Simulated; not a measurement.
The computed numbers are results of PBE, scalar-relativistic (collinear spin) in a plane-wave PAW code at 420 eV, 14×14×14 k-mesh, Gaussian smearing of 0.05 eV; PAW files: the program's generated set soft_2.

A crystal of composition XIn2, relaxed at this level of theory, gives this pattern between 10° and 80°.

Cu Kα1 powder pattern (kinematic, no thermal factors).
```json
{"2θ (°)": "11.99", "relative intensity": "15"}
{"2θ (°)": "24.11", "relative intensity": "2"}
{"2θ (°)": "28.46", "relative intensity": "8"}
{"2θ (°)": "33.32", "relative intensity": "100"}
{"2θ (°)": "36.51", "relative intensity": "20"}
{"2θ (°)": "39.71", "relative intensity": "31"}
{"2θ (°)": "41.55", "relative intensity": "4"}
{"2θ (°)": "41.63", "relative intensity": "3"}
{"2θ (°)": "47.00", "relative intensity": "2"}
{"2θ (°)": "51.87", "relative intensity": "1"}
{"2θ (°)": "55.04", "relative intensity": "24"}
{"2θ (°)": "57.42", "relative intensity": "11"}
{"2θ (°)": "58.89", "relative intensity": "1"}
{"2θ (°)": "63.70", "relative intensity": "15"}
{"2θ (°)": "65.14", "relative intensity": "1"}
{"2θ (°)": "65.31", "relative intensity": "2"}
{"2θ (°)": "68.03", "relative intensity": "25"}
{"2θ (°)": "69.98", "relative intensity": "12"}
{"2θ (°)": "73.33", "relative intensity": "2"}
{"2θ (°)": "77.58", "relative intensity": "2"}
```

Task: Which lattice and cell does the pattern come from?

Result: Tetragonal, space group I4/mmm (No. 139), a = 3.207 Å, b = 3.207 Å, c = 14.754 Å, α = 90.00°, β = 90.00°, γ = 90.00°. The line positions fix the lattice at most, not the space group, and lines under 1 % of the strongest aren't listed; this is the group of the computed cell.

A compound XIn2 has these computed properties.

```json
{"Band gap": "zero (metallic)", "Density of states at the Fermi level": "1.4 states/(eV·atom)", "Magnetic state": "ferromagnetic (the only order tried)", "Site spin moments": "X 0.43 μB", "Spin moment of the cell": "0.54 μB", "Bader charges": "X 0.49; In -0.25 e", "f electrons (orthogonalised atomic orbitals)": "X 1.72", "Formation energy from the elements (0 K, uncorrected)": "0.06 eV/atom (unstable against the elements)"}
```

Sites: X on 2a, In on 4e.

Task: Which element is X?
A. Bi
B. Pa
C. Fr
D. Ra

Result: B. X is Pa, so the compound is PaIn2.

The cell came from substitution into a structure type; no database entry of this phase was matched, which doesn't show that none exists.

Scalar-relativistic only: spin–orbit splittings of the heavy atoms' levels are missing. The run wasn't fully tested for a lower electronic state. Site moments are of spin, integrated over atomic spheres. Only parallel moments were tried, so the real magnetic order may be another.

The run behind this (3 atoms in its input, 3 SCF iterations) took 3 min of wall time on 2 threads (processor not recorded). The program was a development build.
